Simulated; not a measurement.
A starting guess for BaF$_{2}$:

```xyz
3
Lattice="0.0000 3.1000 3.1000 3.1000 0.0000 3.1000 3.1000 3.1000 0.0000" Properties=species:S:1:pos:R:3 pbc="T T T"
Ba     0.0000     0.0000     0.0000
F      1.5500     1.5500     1.5500
F      4.6501     4.6501     4.6501
```

Q: What pressure does LDA in a plane-wave PAW code find here?

A: -4.6 GPa.

Q: Cell and atoms are relaxed under the start's symmetry. What changes?

A: The volume shrinks by 7.3 % and the energy changes by -22 meV/atom; space group Fm-3m. Structure at the end of this relaxation, on a 7×7×7 k-mesh:
```xyz
3
Lattice="0.0000 3.0225 3.0225 3.0225 0.0000 3.0225 3.0225 3.0225 0.0000" Properties=species:S:1:pos:R:3 pbc="T T T"
Ba     0.0000     0.0000     0.0000
F      1.5112     1.5112     1.5112
F      4.5337     4.5337     4.5337
```

Symmetry was held in the LDA relaxation. Scalar-relativistic: spin–orbit coupling is off unless named, which matters more the heavier the elements.

Potentials: the later of the program's two PAW sets.
